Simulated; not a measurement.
Nb2OSeTe:
```
Nb2OSeTe
1.0
    4.13997     0.00000     0.00000
    0.00000     4.13997     0.00000
    0.00000     0.00000    34.00000
O Nb Te Se
1 2 1 1
Direct
  0.00000   0.00000   0.48800
  0.50000   0.00000   0.49672
  0.00000   0.50000   0.49672
  0.50000   0.50000   0.55573
  0.50000   0.50000   0.44427
```
The run is spin-polarised; directions of the spins, atom by atom: 0 ↑ ↓ 0 0.
The layer is periodic in x and y and isolated along z.

Relaxed with r²SCAN+D4.

Question: All from the unnamed program at the r²SCAN+D4 level (PAW), unless another level is named. Give the electronic character.

Answer: metallic.

Question: Give the work function.

Answer: 4.50 from the upper, 5.22 eV from the lower vacuum level.

Space group P4mm (V2Se2O-type). The layer was typed in or built on a layer type; whether it exists free-standing was not checked. The cell was relaxed with r²SCAN+D4 under the symmetry of its start, as lowered by the spin order; whether a distortion lowers the energy is not shown. Magnetic state: antiferromagnetic, chosen from 3 collinear starts compared on coarse meshes (two were this order and its spin-reversed twin, and the ferromagnetic start lost its moments), not a proven ground state. Other orbital occupations within this spin state were not tried. No Hubbard U is applied. Scalar-relativistic: spin–orbit coupling is off unless named, which matters more the heavier the elements.

Potentials: the later of the program's two PAW sets.
